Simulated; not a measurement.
With DFT-PBE with PAW potentials, BaCd2P2 in the trigonal phase (P-3m1; Ba on 1a, Cd on 2d, P on 2d) relaxes to a = 4.446 Å, c = 7.600 Å. Against the elements it lies at -0.63 eV/atom, with no fitted shifts.

The Kohn–Sham gap is 0.75 eV (smallest direct gap 0.76 eV). The valence maximum lies at Γ and the conduction minimum at A.

The first step of the workflow began from a Materials Project structure, measured or hypothetical; the Crystallography Open Database copy checked does not list it. Whether it is the stable phase at ambient conditions was not checked. The PBE relaxation kept the symmetry of its start; whether a distortion lowers the energy is not shown. The references are the lowest solids computed at this level, not always the standard phases. Spin–orbit coupling is left out wherever it is not named.

Potentials: the later of the program's two PAW sets.
